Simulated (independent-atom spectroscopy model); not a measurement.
X-ray reflectivity of W / SrTiO₃ / Si

Simulated: specular X-ray reflectivity by Parratt recursion with Névot-Croce roughness and Henke factors; no beam divergence or background; θ is the grazing angle of incidence, not 2θ. Photon energy 17479.3 eV; layers from the top.

| layer | density (g/cm³) | thickness (nm) | roughness of its top (nm) |
| --- | --- | --- | --- |
| W | 16.82 | 5.8 | 0.41 |
| SrTiO₃ | 5.04 | 3.65 | 0.87 |
| Si | 2.33 | substrate | 0.77 |

(θ (°), log₁₀ R): (0.100, -0.04), (0.150, -0.09), (0.200, -0.20), (0.250, -0.46), (0.300, -0.89), (0.350, -1.46), (0.400, -2.16), (0.450, -2.67), (0.500, -2.48), (0.550, -2.47), (0.600, -2.68), (0.650, -3.07), (0.700, -3.44), (0.750, -3.58), (0.800, -3.66), (0.850, -3.79), (0.900, -3.94), (0.950, -4.09), (1.000, -4.28), (1.050, -4.48), (1.100, -4.65), (1.150, -4.77), (1.200, -4.91), (1.250, -5.08), (1.300, -5.25), (1.350, -5.41), (1.400, -5.56), (1.450, -5.73), (1.500, -5.89), (1.550, -6.05), (1.600, -6.22), (1.650, -6.38), (1.700, -6.55), (1.750, -6.73), (1.800, -6.90), (1.850, -7.07), (1.900, -7.25), (1.950, -7.43), (2.000, -7.61), (2.050, -7.80), (2.100, -7.98), (2.150, -8.17), (2.200, -8.37), (2.250, -8.56), (2.300, -8.76), (2.350, -8.96)

The reflectivity stays below one half from 0.25° on. Away from its ends the grid shows 1 minimum deeper than 0.02 in log₁₀ R, and log₁₀ R is -9.0 at 2.35°.
